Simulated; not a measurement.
hypothetical ZnCu2GeS4 (kesterite type, space group I-4)

```yaml
crystal:
  lattice:
    - [-2.65330, 2.65330, 5.26369]
    - [2.65330, -2.65330, 5.26369]
    - [2.65330, 2.65330, -5.26369]
  atoms:
    - { symbol: Cu, position: [0.00000, 0.00000, 0.00000] }
    - { symbol: Cu, position: [0.75000, 0.25000, 0.50000] }
    - { symbol: Zn, position: [0.25000, 0.75000, 0.50000] }
    - { symbol: Ge, position: [0.50000, 0.50000, 0.00000] }
    - { symbol: S, position: [0.62704, 0.61940, 0.49225] }
    - { symbol: S, position: [0.12715, 0.13479, 0.50775] }
    - { symbol: S, position: [0.38060, 0.87285, 0.00764] }
    - { symbol: S, position: [0.86521, 0.37296, 0.99236] }
```

The slice is a (001) plane (indices of the conventional cell) through the point (0.000, 0.000, 0.000) (fractional), spanned by u = [101] and v = [011] in vectors of this cell: u (5.31 Å) and v (5.31 Å, at 90° to u). It covers one period; positions are fractions (u, v).

Computed with r2SCAN (plane waves to 500 eV, PAW, scalar-relativistic). k mesh 9×9×9. These are valence fields of a PAW run, semicore shells included where kept as valence: close to a nucleus they are smooth pseudo fields. ZnCu2GeS4 is run without spin polarisation. ZnCu2GeS4 was placed on the kesterite prototype; in this space group it isn't among the measured cells at hand, so it is a hypothetical phase, unless it forms under other conditions. ZnCu2GeS4 was relaxed with its symmetry unable to fall.

### Question
Around which element is the density of the highest valence band (whole band, smooth part) largest on this plane?

### Answer
Cu. Mean over a disc round each atom, of radius 0.45 times the shortest bond: Cu 0.031, Ge 0.003 e/Å³.

### Question
Around which element is the density of the lowest conduction band (whole band as if filled, smooth part) largest on this plane?

### Answer
Ge. Mean over a disc round each atom, of radius 0.45 times the shortest bond: Ge 0.099, Cu 0.006 e/Å³.

### Question
Predict the map of the electron localisation function (ELF) on the slice.

### Answer
```
|xxx43222110000000001122234xx|
|xx5322232210000000122222235x|
|4432223444210000012344322234|
|3322235676421000124566532223|
|2222357887532101135788753222|
|2223579998643212346899975322|
|2224689998764333467899986432|
|1124689999876545678999987421|
|1123578899875555578998876421|
|0012456788765555567887654210|
|0001234677654323456776432100|
|0000113465542xxx245564321000|
|000001235553xxxxx35553210000|
|000000134552xxxxx25543100000|
|000001235553xxxxx35553210000|
|0000123465542xxx245564311000|
|0001234677654323456776432100|
|0012456788765555567887654210|
|1124678899875555578998875321|
|1124789999876545678999986421|
|2234689998764333467899986422|
|2223579998643212346899975322|
|2222357887532101235788753222|
|3322235665421000124676532223|
|4432223443210000012444322234|
|xx5322222210000000122322235x|
|xxx43222110000000001122234xx|
|xxx43222110000000001122234xx|
```
Scale: ten equal steps from 0.01 (start of '0') to 0.58 (end of '9'), in the order '0123456789'. Values: electron localisation function (ELF). The map has 28 points along u (one character each, u = 0 at the left) and 28 along v (v = 0 in the bottom row). Points within 0.5 Å of a nucleus are blanked (x), as the pseudised field means little there.
